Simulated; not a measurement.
Input file for the program:

Input:
```yaml
crystal:
  lattice:
    - [-2.1357428256, 2.1357428256, 4.9358863451]
    - [2.1357428256, -2.1357428256, 4.9358863451]
    - [2.1357428256, 2.1357428256, -4.9358863451]
  atoms:
    - { symbol: La, position: [0.9997605384, 0.9997605384, 0.0] }
    - { symbol: Si, position: [0.4118370243, 0.4118370243, 0.0] }
    - { symbol: Si, position: [0.2619147882, 0.7619147882, 0.5] }
    - { symbol: Si, position: [0.7619147882, 0.2619147882, 0.5] }
    - { symbol: Rh, position: [0.654572861, 0.654572861, 0.0] }
kpoints:
  mp_grid: { grid: [14, 14, 14] }
hamiltonian:
  xc: r2scan
  pseudopotentials: { kind: paw }
scf:
  occupations: { method: gaussian, width: 0.05 }
relax:
  f_tol: 0.01
  max_steps: 60
  cell: { stress_tol: 0.015 }
output: { eigenvalues: true }
```

Output (shortened):

```
Pseudopotential: La, paw, valence charge 11
Pseudopotential: Si, paw, valence charge 4
Pseudopotential: Rh, paw, valence charge 17
Functional definition: r2SCAN
Crystal: 5 atoms, lattice volume = 90.058 Å³
Basis set: ecut = 500 eV, 2289 PW (Γ), exchange–correlation on 180×180×180 points (64 copies of the dense FFT grid, shifted against one another)
Bands: 25, of which v1, the nominal top of the filled ones, is band 20 counted from 1 (19 counted from 0)
Symmetry: 8 space group operations
Space group: I4mm (ITA 107), of the structure as read, at distance tolerance 4.5e-5 Å
k-points: 244 of 2744 (time reversal used)
SCF iter   1: F=—  HF=-14601.393228 eV  |F-HF|=—  |Δ(HF+E_count)|=         —  Δρ=9.15e-3  dr2=1.49e-1  dr2_τ=4.07e-2  ethr=1.77e-3  ⟨swp⟩=6.0  Hψ=29418  notcnv=0
preconditioner: auto → Kerker (q_TF=auto, 2.383 Å⁻¹)
SCF iter   2: F=—  HF=-14601.472604 eV  |F-HF|=—  |Δ(HF+E_count)|=   7.94e-2  Δρ=5.79e-3  dr2=3.05e-2  dr2_τ=4.24e-3  ethr=3.71e-4  ⟨swp⟩=3.5  Hψ=13607  notcnv=0  defer=189
SCF iter   3: F=—  HF=-14601.470548 eV  |F-HF|=—  |Δ(HF+E_count)|=   2.06e-3  Δρ=2.61e-3  dr2=1.18e-2  dr2_τ=2.06e-4  ethr=7.64e-5  ⟨swp⟩=3.9  Hψ=11786  notcnv=0  defer=191
SCF iter   4: F=—  HF=-14601.469659 eV  |F-HF|=—  |Δ(HF+E_count)|=   8.89e-4  Δρ=6.97e-4  dr2=4.62e-4  dr2_τ=2.26e-5  ethr=2.94e-5  ⟨swp⟩=3.2  Hψ=11131  notcnv=0  defer=192
SCF iter   5: F=—  HF=-14601.469770 eV  |F-HF|=—  |Δ(HF+E_count)|=   1.11e-4  Δρ=2.24e-4  dr2=9.84e-5  dr2_τ=2.44e-6  ethr=1.15e-6  ⟨swp⟩=2.1  Hψ=10885  notcnv=0  defer=189
SCF iter   6: F=—  HF=-14601.469764 eV  |F-HF|=—  |Δ(HF+E_count)|=   5.98e-6  Δρ=6.01e-5  dr2=4.53e-6  dr2_τ=1.78e-7  ethr=2.46e-7  ⟨swp⟩=2.0  Hψ=9810  notcnv=0  defer=189
SCF iter   7: F=—  HF=-14601.469765 eV  |F-HF|=—  |Δ(HF+E_count)|=   1.03e-6  Δρ=1.90e-5  dr2=6.55e-7  dr2_τ=1.54e-8  ethr=1.13e-8  ⟨swp⟩=2.1  Hψ=9536  notcnv=0  defer=189
SCF iter   8: F=-14601.469765 eV  HF=-14601.469765 eV  |F-HF|=3.08e-8  |Δ(HF+E_count)|=   2.72e-8  Δρ=5.36e-6  dr2=6.42e-8  dr2_τ=6.37e-10  ethr=2.50e-10  ⟨swp⟩=10.6  Hψ=29482  notcnv=0
SCF 1 converged in 8 iterations: F = -14601.469765 eV  dr2 = 6.42e-8
relax step   1: F+E_penalty+E_count = -14601.46976481 eV  Δ(F+E_penalty+E_count) = +0.000e0 eV  max|allowed force component| = 2.004e-2 eV/Å  Δτ_max = 0.0000 Å  P = -0.037 GPa  Ω = 90.058 Å³  (8 SCF iters, dr2 threshold 1.00e-7 eV, accepted)
Crystal: 5 atoms, lattice volume = 90.029 Å³
Basis set: ecut = 500 eV, 2291 PW (Γ), exchange–correlation on 180×180×180 points (64 copies of the dense FFT grid, shifted against one another)
iter 1 solved again at ethr=9.47e-7 eV; its pass at ethr=3.10e-3 eV (dr2=3.79e-4 eV) is discarded
SCF iter   1: F=—  HF=-14601.469508 eV  |F-HF|=—  |Δ(HF+E_count)|=         —  Δρ=3.69e-4  dr2=3.69e-4  dr2_τ=2.44e-4  ethr=9.47e-7  ⟨swp⟩=2.0  Hψ=34113  notcnv=0
preconditioner: auto → Kerker (q_TF=auto, 2.383 Å⁻¹)
SCF iter   2: F=—  HF=-14601.469803 eV  |F-HF|=—  |Δ(HF+E_count)|=   2.95e-4  Δρ=2.04e-4  dr2=9.62e-5  dr2_τ=4.78e-6  ethr=9.23e-7  ⟨swp⟩=2.0  Hψ=9768  notcnv=0
SCF iter   3: F=—  HF=-14601.469788 eV  |F-HF|=—  |Δ(HF+E_count)|=   1.55e-5  Δρ=1.20e-4  dr2=4.40e-5  dr2_τ=1.98e-6  ethr=2.40e-7  ⟨swp⟩=2.5  Hψ=8730  notcnv=0
SCF iter   4: F=—  HF=-14601.469783 eV  |F-HF|=—  |Δ(HF+E_count)|=   4.97e-6  Δρ=3.28e-5  dr2=1.56e-6  dr2_τ=4.30e-8  ethr=1.10e-7  ⟨swp⟩=2.3  Hψ=8670  notcnv=0
SCF iter   5: F=—  HF=-14601.469765 eV  |F-HF|=—  |Δ(HF+E_count)|=   1.72e-5  Δρ=1.63e-5  dr2=1.89e-7  dr2_τ=1.00e-8  ethr=3.91e-9  ⟨swp⟩=2.1  Hψ=9609  notcnv=0
SCF iter   6: F=-14601.469766 eV  HF=-14601.469766 eV  |F-HF|=1.18e-9  |Δ(HF+E_count)|=   1.48e-7  Δρ=3.39e-6  dr2=1.62e-8  dr2_τ=8.61e-10  ethr=6.27e-11  ⟨swp⟩=3.7  Hψ=28896  notcnv=0
SCF 2 converged in 6 iterations: F = -14601.469766 eV  dr2 = 1.62e-8
relax step   2: F+E_penalty+E_count = -14601.46976550 eV  Δ(F+E_penalty+E_count) = -6.914e-7 eV  max|allowed force component| = 2.352e-2 eV/Å  Δτ_max = 0.0048 Å  P = +0.017 GPa  Ω = 90.029 Å³  energy of the carried Pulay correction = +4.326e-6 eV  (6 SCF …
Crystal: 5 atoms, lattice volume = 90.034 Å³
iter 1 solved again at ethr=2.24e-7 eV; its pass at ethr=3.10e-3 eV (dr2=8.94e-5 eV) is discarded
SCF iter   1: F=—  HF=-14601.469744 eV  |F-HF|=—  |Δ(HF+E_count)|=         —  Δρ=1.83e-4  dr2=8.79e-5  dr2_τ=7.61e-5  ethr=2.24e-7  ⟨swp⟩=2.0  Hψ=34192  notcnv=0
preconditioner: auto → Kerker (q_TF=auto, 2.383 Å⁻¹)
SCF iter   2: F=—  HF=-14601.469830 eV  |F-HF|=—  |Δ(HF+E_count)|=   8.60e-5  Δρ=1.00e-4  dr2=2.34e-5  dr2_τ=1.01e-6  ethr=2.20e-7  ⟨swp⟩=2.0  Hψ=9962  notcnv=0
SCF iter   3: F=—  HF=-14601.469826 eV  |F-HF|=—  |Δ(HF+E_count)|=   4.19e-6  Δρ=6.19e-5  dr2=1.08e-5  dr2_τ=5.69e-7  ethr=5.84e-8  ⟨swp⟩=2.2  Hψ=8344  notcnv=0
SCF iter   4: F=—  HF=-14601.469823 eV  |F-HF|=—  |Δ(HF+E_count)|=   3.49e-6  Δρ=1.65e-5  dr2=4.14e-7  dr2_τ=1.13e-8  ethr=2.69e-8  ⟨swp⟩=2.5  Hψ=8891  notcnv=0
SCF iter   5: F=—  HF=-14601.469804 eV  |F-HF|=—  |Δ(HF+E_count)|=   1.92e-5  Δρ=9.00e-6  dr2=5.79e-8  dr2_τ=2.95e-9  ethr=1.03e-9  ⟨swp⟩=2.1  Hψ=9544  notcnv=0
SCF iter   6: F=—  HF=-14601.469804 eV  |F-HF|=—  |Δ(HF+E_count)|=   4.67e-8  Δρ=2.07e-6  dr2=6.14e-9  dr2_τ=1.88e-10  ethr=1.45e-10  ⟨swp⟩=2.0  Hψ=9734  notcnv=0
SCF iter   7: F=—  HF=-14601.469804 eV  |F-HF|=—  |Δ(HF+E_count)|=   2.15e-9  Δρ=4.99e-7  dr2=1.91e-10  dr2_τ=1.43e-11  ethr=1.53e-11  ⟨swp⟩=2.0  Hψ=9947  notcnv=0
SCF iter   8: F=—  HF=-14601.469804 eV  |F-HF|=—  |Δ(HF+E_count)|=  6.55e-11  Δρ=1.23e-7  dr2=6.61e-12  dr2_τ=1.44e-12  ethr=1.00e-12  ⟨swp⟩=2.0  Hψ=9602  notcnv=0
SCF iter   9: F=-14601.469804 eV  HF=-14601.469804 eV  |F-HF|=9.09e-12  |Δ(HF+E_count)|=  1.82e-12  Δρ=4.52e-8  dr2=1.44e-12  dr2_τ=6.30e-14  ethr=1.00e-12  ⟨swp⟩=5.1  Hψ=24560  notcnv=0
SCF 3 converged in 9 iterations: F = -14601.469804 eV  dr2 = 1.44e-12
relax step   3: F+E_penalty+E_count = -14601.46980355 eV  Δ(F+E_penalty+E_count) = -3.874e-5 eV  max|allowed force component| = 1.090e-3 eV/Å  Δτ_max = 0.0024 Å  P = +0.003 GPa  Ω = 90.034 Å³  energy of the carried Pulay correction = +3.598e-6 eV  (9 SCF iters, accepted)
Crystal: 5 atoms, lattice volume = 90.034 Å³
iter 1 solved again at ethr=4.07e-7 eV; its pass at ethr=3.10e-3 eV (dr2=1.63e-4 eV) is discarded
SCF iter   1: F=—  HF=-14601.469860 eV  |F-HF|=—  |Δ(HF+E_count)|=         —  Δρ=2.52e-5  dr2=1.03e-8  dr2_τ=3.11e-10  ethr=4.07e-7  ⟨swp⟩=3.2  Hψ=45430  notcnv=0
preconditioner: auto → Kerker (q_TF=auto, 2.383 Å⁻¹)
SCF iter   2: F=—  HF=-14601.469798 eV  |F-HF|=—  |Δ(HF+E_count)|=   6.20e-5  Δρ=1.27e-5  dr2=2.53e-9  dr2_τ=2.64e-8  ethr=2.57e-11  ⟨swp⟩=3.2  Hψ=14542  notcnv=0
SCF iter   3: F=—  HF=-14601.469799 eV  |F-HF|=—  |Δ(HF+E_count)|=   1.54e-6  Δρ=5.45e-7  dr2=2.79e-11  dr2_τ=7.68e-11  ethr=6.33e-12  ⟨swp⟩=2.0  Hψ=10012  notcnv=0
SCF iter   4: F=—  HF=-14601.469799 eV  |F-HF|=—  |Δ(HF+E_count)|=   2.38e-9  Δρ=1.23e-7  dr2=7.17e-12  dr2_τ=9.07e-13  ethr=1.00e-12  ⟨swp⟩=7.9  Hψ=31381  notcnv=0
SCF iter   5: F=—  HF=-14601.469799 eV  |F-HF|=—  |Δ(HF+E_count)|=  2.18e-11  Δρ=5.73e-8  dr2=4.66e-12  dr2_τ=3.56e-13  ethr=1.00e-12  ⟨swp⟩=5.0  Hψ=25501  notcnv=0
SCF iter   6: F=-14601.469799 eV  HF=-14601.469799 eV  |F-HF|=0.00e0  |Δ(HF+E_count)|=  3.64e-12  Δρ=2.83e-8  dr2=4.57e-13  dr2_τ=1.16e-13  ethr=1.00e-12  ⟨swp⟩=5.0  Hψ=23930  notcnv=0
SCF 4 converged in 6 iterations: F = -14601.469799 eV  dr2 = 4.57e-13
relax step   4: F+E_penalty+E_count = -14601.46979914 eV  Δ(F+E_penalty+E_count) = +4.410e-6 eV  max|allowed force component| = 1.090e-3 eV/Å  Δτ_max = 0.0000 Å  P = +0.003 GPa  Ω = 90.034 Å³  stress off target by 4.16e-3 GPa  SCF on the basis re-selected at …
basis re-selected at this cell: Δ(F+E_penalty+E_count) = +4.410e-6 eV, ΔP = +0.000 GPa vs the last step
the relaxation is at rest under the 8 symmetry operations that the run kept from its start: a minimum is not shown …
SCF converged after 6 iterations
Stability not checked: this state was not tested for a lower state beside it, because too few of the mixer's solves of this state at the end of the SCF gave a …
Free energy (F): -14601.469799 eV
Harris-Foulkes:  -14601.469799 eV  (|F-HF|=0.00e0)
Internal energy: -14601.467874 eV  (E = F + TS)
E sigma→0 (E₀):  -14601.468837 eV
Entropy (-TS):   -0.001925 eV (-0.385 meV/atom)
Fermi energy:    13.002743 eV
--- Per-component energies (eV) ---
  E_band       = -208.054163
  E_kinetic    = 893.040084
  E_local      = -3069.693017  (includes V_loc(G=0)·N_el)
  E_nonlocal   = 521.062827
  E_hartree    = 1193.615187
  E_xc         = -507.847006
  E_vxc        = -631.267504  (∫ρ·V_xc dr)
  E_paw        = -10599.858216  (= ΣΔE_a)
  E_vpaw       = -344.691328  (= ΣTr[D̂ρ^β])
  E_aug_tail   = 0.000679  (compensation charges beyond the density's cutoff)
  E_vtau       = 36.263687  (kinetic-family band-sum trace: ∫τ·v_τ [+ j·A + Jᵃ·Aᵃ] dr)
  E_ewald      = -3031.257666
  E_core_change = -0.530746  (= ΣΔE_core)
  E_smearing   = -0.001925  (= −TS)
  E_closure    = 0.000000  (closes the sum)
  Σ components = -14601.469799   (vs F -14601.469799, Δ=0.00e0)
  [band-id]    e_kinetic+e_local+e_nonlocal+2·e_hartree+e_vxc+e_vpaw+e_augmentation_tail+e_vtau = -208.054199   (vs E_band -208.054163, Δ=-3.53e-5)
--- Forces (eV/Å), atoms counted from 1 ---
  atom   1  La     0.00000000     0.00000000    -0.00089064
  atom   2  Si     0.00000000     0.00000000     0.00021172
  atom   3  Si     0.00000000     0.00000000    -0.00020549
  atom   4  Si     0.00000000     0.00000000    -0.00020549
  atom   5  Rh     0.00000000     0.00000000     0.00109029
  max |Σ_I F_I| component: 3.79e-7 eV/Å
--- Stress (GPa, compression-positive) ---
        0.002585       0.000000       0.000000
        0.000000       0.002585       0.000000
        0.000000       0.000000       0.004158
  P = ⅓ Tr σ = 0.0031 GPa (0.031 kbar)
--- Band table (eV; the first three rows and the last of 244) ---
  k-point 0: bands = ["-68.0041", "-35.1391", "-35.1391", "-35.1149", "-20.5471", "-4.0984", "-3.8325", "-3.8325", "0.7959", "6.1957", "6.3754", "7.7161", "7.7161", "9.2202", "9.6132", "9.8398", "10.3184", "11.1793", "11.1793", "13.2254", "13.2254", …
  k-point 1: bands = ["-68.0041", "-35.1393", "-35.1393", "-35.1149", "-20.5452", "-4.0940", "-3.8587", "-3.8474", "0.9006", "6.1329", "6.1930", "7.6059", "7.8388", "9.3591", "9.7921", "9.8220", "10.2291", "11.2518", "11.3350", "12.6163", "13.0434", …
  k-point 2: bands = ["-68.0041", "-35.1396", "-35.1396", "-35.1148", "-20.5400", "-4.0835", "-3.9231", "-3.8887", "1.1958", "5.6444", "6.1367", "7.4809", "8.0741", "9.4907", "9.6781", "10.1017", "10.2228", "11.3078", "11.4909", "11.9658", "12.7869", …
  k-point 243: bands = ["-68.0041", "-35.1392", "-35.1392", "-35.1150", "-20.5444", "-4.2878", "-3.8395", "-3.8395", "1.7235", "4.8884", "6.0609", "8.1549", "8.1549", "8.3713", "9.9074", "10.3862", "10.3862", "10.6295", "12.8400", "13.8787", "13.8787", …
--- Relaxed structure (3 steps of the walk, 2 accepted, 1 SCFs on fresh bases) ---
  F+E_penalty+E_count = -14601.46979914 eV   max|allowed force component| = 1.090e-3 eV/Å   (the final SCF, on the basis selected at the relaxed cell)
  cell:  # Å, volume = 90.0341 Å³
    - [-2.13521496181637, 2.13521496181637, 4.937007290526395]
    - [2.13521496181637, -2.13521496181637, 4.937007290526395]
    - [2.13521496181637, 2.13521496181637, -4.937007290526395]
  atoms:
    - { symbol: La, position: [0.9995221007157774, 0.9995221007157774, 0.0] }
    - { symbol: Si, position: [0.4119245441857091, 0.4119245441857091, 0.0] }
    - { symbol: Si, position: [0.2619707492211012, 0.761970749221101, 0.49999999999999994] }
    - { symbol: Si, position: [0.761970749221101, 0.2619707492211012, 0.49999999999999994] }
    - { symbol: Rh, position: [0.6546118567563114, 0.6546118567563114, 0.0] }
```

Cost: roughly 9 core-minutes on shared cores.

The first step of the workflow began from a Materials Project structure, measured or hypothetical; the Crystallography Open Database copy checked does not list it. Its standing as an ambient phase is unchecked. Symmetry was held in the r²SCAN relaxation; whether a distortion lowers the energy is not shown. The run is not spin-polarised. Scalar-relativistic: spin–orbit coupling is off unless named, which matters more the heavier the elements.

Potentials: the later of the program's two PAW sets.

The program is a plane-wave DFT code.
